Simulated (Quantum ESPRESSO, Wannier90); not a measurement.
## Wannierisation of Zr2Si (I4/mcm)

Structure: Materials Project mp-1278, symmetrised, not relaxed again. COD (Crystallography Open Database) has an entry of this formula and space group (matched by these alone). Method: LDA plane waves in Quantum ESPRESSO 7.5 (PseudoDojo norm-conserving files, 56 Ry, no spin polarisation, no spin-orbit coupling), Bloch states on a 4×4×4 mesh through Γ, Wannier90 4.0.1. Density: 8×8×8 mesh, cold smearing 0.01 Ry.

On the energy scale of pw.x, whose zero is arbitrary, the Fermi level lies at 13.15 eV.

Input w.win:

```
num_bands = 12
num_wann = 12
exclude_bands = 1-4,17-80
num_iter = 800
conv_tol = 1.0e-6
conv_window = 4
write_hr = true
write_u_matrices = true
auto_projections = true
begin unit_cell_cart
ang
   -3.3097150000    3.3097150000    2.6573400000
    3.3097150000   -3.3097150000    2.6573400000
    3.3097150000    3.3097150000   -2.6573400000
end unit_cell_cart
begin atoms_frac
Zr  -0.3420100000  0.1579900000 -0.1840200000
Zr   0.3420100000 -0.1579900000  0.1840200000
Zr   0.1579900000  0.3420100000  0.5000000000
Zr  -0.1579900000 -0.3420100000  0.5000000000
Si   0.2500000000  0.2500000000  0.0000000000
Si  -0.2500000000 -0.2500000000 -0.0000000000
end atoms_frac
mp_grid = 4 4 4
begin kpoints
0.0000000000 0.0000000000 0.0000000000
0.0000000000 0.0000000000 0.2500000000
0.0000000000 0.0000000000 0.5000000000
... (61 more lines: the 4x4x4 mesh through Gamma)
end kpoints
```

Input of pw2wannier90.x that gives the overlap and projection files (equivalent; here they were cut from one run over all bands):

```
&inputpp
  outdir = './out'
  prefix = 'pwscf'
  seedname = 'w'
  write_amn = .true.
  write_mmn = .true.
  atom_proj = .true.
  atom_proj_exclude = 1 5 6 7 8 9 10 11 15 16 17 18 19 20 21 25 26 27 28 29 30 31 35 36 37 38 39 40 41 42 43 44 45 46 47 48
/
```

Output w.wout (banner and timings cut):

```
                                    ------
                                    SYSTEM
                                    ------

                              Lattice Vectors (Ang)
                    a_1    -3.309715   3.309715   2.657340
                    a_2     3.309715  -3.309715   2.657340
                    a_3     3.309715   3.309715  -2.657340

                   Unit Cell Volume:     116.43628  (Ang^3)

                        Reciprocal-Space Vectors (Ang^-1)
                    b_1     0.000000   0.949203   1.182232
                    b_2     0.949203   0.000000   1.182232
                    b_3     0.949203   0.949203   0.000000

 *----------------------------------------------------------------------------*
 |   Site       Fractional Coordinate          Cartesian Coordinate (Ang)     |
 +----------------------------------------------------------------------------+
 | zr   1  -0.34201   0.15799  -0.18402   |    1.04580  -2.26391   0.00000    |
 | zr   2   0.34201  -0.15799   0.18402   |   -1.04580   2.26391   0.00000    |
 | zr   3   0.15799   0.34201   0.50000   |    2.26391   1.04580   0.00000    |
 | zr   4  -0.15799  -0.34201   0.50000   |    1.04580   2.26391  -2.65734    |
 | si   1   0.25000   0.25000   0.00000   |    0.00000   0.00000   1.32867    |
 | si   2  -0.25000  -0.25000   0.00000   |    0.00000   0.00000  -1.32867    |
 *----------------------------------------------------------------------------*
                                ------------
                                K-POINT GRID
                                ------------

             Grid size =  4 x  4 x  4      Total points =   64

 *---------------------------------- MAIN ------------------------------------*
 |  Number of Wannier Functions               :                12             |
 |  Number of Objective Wannier Functions     :                12             |
 |  Number of input Bloch states              :                12             |
 |  Output verbosity (1=low, 5=high)          :                 1             |
 |  Timing Level (1=low, 5=high)              :                 1             |
 |  Optimisation (0=memory, 3=speed)          :                 3             |
 |  Length Unit                               :               Ang             |
 |  Post-processing setup (write *.nnkp)      :                 F             |
 |  Using Gamma-only branch of algorithms     :                 F             |
 *----------------------------------------------------------------------------*
 *------------------------------- WANNIERISE ---------------------------------*
 |  Total number of iterations                :               800             |
 |  Number of CG steps before reset           :                 5             |
 |  Trial step length for line search         :             2.000             |
 |  Convergence tolerence                     :         0.100E-05             |
 |  Convergence window                        :                 4             |
 |  Iterations between writing output         :                 1             |
 |  Iterations between backing up to disk     :               100             |
 |  Write r^2_nm to file                      :                 F             |
 |  Write xyz WF centres to file              :                 F             |
 |  Write on-site energies <0n|H|0n> to file  :                 F             |
 |  Use guiding centre to control phases      :                 F             |
 |  Use phases for initial projections        :                 F             |
 *----------------------------------------------------------------------------*
 *-------------------------------- PLOTTING ----------------------------------*
 |  Plotting Hamiltonian in WF basis          :                 T             |
 *----------------------------------------------------------------------------*

       ... (k-mesh section left out)

 Starting a new Wannier90 calculation ...

 Reading overlaps from w.mmn

 Reading projections from w.amn

 *------------------------------- WANNIERISE ---------------------------------*
 +--------------------------------------------------------------------+<-- CONV
 | Iter  Delta Spread     RMS Gradient      Spread (Ang^2)            |<-- CONV
 +--------------------------------------------------------------------+<-- CONV

 ------------------------------------------------------------------------------
 Initial State
  WF centre and spread    1  (  1.047418, -2.262297, -0.000000 )     0.61713002
  WF centre and spread    2  (  1.048656, -2.265794,  0.000000 )     0.62117778
  WF centre and spread    3  (  1.043921, -2.261059,  0.000000 )     0.62117778
  WF centre and spread    4  ( -1.047418,  2.262297,  0.000000 )     0.61713002
  WF centre and spread    5  ( -1.048656,  2.265794, -0.000000 )     0.62117778
  WF centre and spread    6  ( -1.043921,  2.261059, -0.000000 )     0.62117778
  WF centre and spread    7  (  2.262297,  1.047418, -0.000000 )     0.61713002
  WF centre and spread    8  (  2.261059,  1.043921,  0.000000 )     0.62117778
  WF centre and spread    9  (  2.265794,  1.048656,  0.000000 )     0.62117778
  WF centre and spread   10  (  1.047418,  2.262297, -2.657340 )     0.61713002
  WF centre and spread   11  (  1.048656,  2.265794, -2.657340 )     0.62117778
  WF centre and spread   12  (  1.043921,  2.261059, -2.657340 )     0.62117778
  Sum of centres and spreads (  9.929145,  9.929145, -7.972020 )     7.43794230

      0     0.744E+01     0.0000000000        7.4379422970  <-- CONV
        O_D=      0.0000002 O_OD=      0.0124947 O_TOT=      7.4379423 <-- SPRD
 ------------------------------------------------------------------------------
      1    -0.147E-06     0.0003991245        7.4379421496  <-- CONV
        O_D=      0.0000002 O_OD=      0.0124946 O_TOT=      7.4379421 <-- SPRD
      2    -0.343E-07     0.0002035184        7.4379421153  <-- CONV
        O_D=      0.0000001 O_OD=      0.0124945 O_TOT=      7.4379421 <-- SPRD
      3    -0.539E-09     0.0000342382        7.4379421147  <-- CONV
        O_D=      0.0000001 O_OD=      0.0124945 O_TOT=      7.4379421 <-- SPRD
      4    -0.797E-10     0.0000115204        7.4379421146  <-- CONV
        O_D=      0.0000001 O_OD=      0.0124945 O_TOT=      7.4379421 <-- SPRD
             <<<     Delta < 1.000E-06  over  4 iterations     >>>
             <<< Wannierisation convergence criteria satisfied >>>
 Final State
  WF centre and spread    1  (  1.047418, -2.262297, -0.000000 )     0.61712966
  WF centre and spread    2  (  1.048656, -2.265794,  0.000000 )     0.62117794
  WF centre and spread    3  (  1.043921, -2.261059,  0.000000 )     0.62117794
  WF centre and spread    4  ( -1.047418,  2.262297,  0.000000 )     0.61712966
  WF centre and spread    5  ( -1.048656,  2.265794, -0.000000 )     0.62117794
  WF centre and spread    6  ( -1.043921,  2.261059, -0.000000 )     0.62117794
  WF centre and spread    7  (  2.262297,  1.047418, -0.000000 )     0.61712966
  WF centre and spread    8  (  2.261059,  1.043921,  0.000000 )     0.62117794
  WF centre and spread    9  (  2.265794,  1.048656,  0.000000 )     0.62117794
  WF centre and spread   10  (  1.047418,  2.262297, -2.657340 )     0.61712966
  WF centre and spread   11  (  1.048656,  2.265794, -2.657340 )     0.62117794
  WF centre and spread   12  (  1.043921,  2.261059, -2.657340 )     0.62117794
  Sum of centres and spreads (  9.929145,  9.929145, -7.972020 )     7.43794211

         Spreads (Ang^2)       Omega I      =     7.425447423
        ================       Omega D      =     0.000000150
                               Omega OD     =     0.012494542
    Final Spread (Ang^2)       Omega Total  =     7.437942115
```
